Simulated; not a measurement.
GaN:
```xyz
6
Lattice="3.1252 0.0000 0.0000 -1.5626 2.7065 0.0000 0.0000 0.0000 7.3585" Properties=species:S:1:pos:R:3 pbc="T T T"
Ga     1.5626     0.0000     3.6793
Ga    -0.7813     1.3533     1.2264
Ga     0.7813     1.3533     6.1321
N      1.5626     0.0000     0.0000
N     -0.7813     1.3533     4.9057
N      0.7813     1.3533     2.4528
```

x, y and z are the axes in which the lattice vectors are written.

Give the high-frequency dielectric tensor and the Born effective charge tensors of the independent atoms from DFPT, DFT-PBEsol with PAW potentials.


ε∞:
```
7.55  0.00  0.00
0.00  7.55  0.00
0.00  0.00  7.90
```
Z* of atom 1 (Ga), rows: field, columns: displacement, in e:
```
2.65  0.00  0.00
0.00  3.27  0.00
0.00  0.00  3.07
```
Z* of atom 4 (N), rows: field, columns: displacement, in e:
```
-2.63   0.00   0.00
 0.00  -3.29   0.00
 0.00   0.00  -3.07
```


Space group P6_222. The start of the workflow was typed in or built on a structure type; neither database checked (COD, Materials Project) lists it. It is not the phase usual at ambient conditions (space group No. 186, 216). The PBEsol relaxation kept the symmetry of its start; its stability against distortions is not shown here. Scalar-relativistic: spin–orbit coupling is off unless named, which matters more the heavier the elements.

Potentials: the later of the program's two PAW sets.
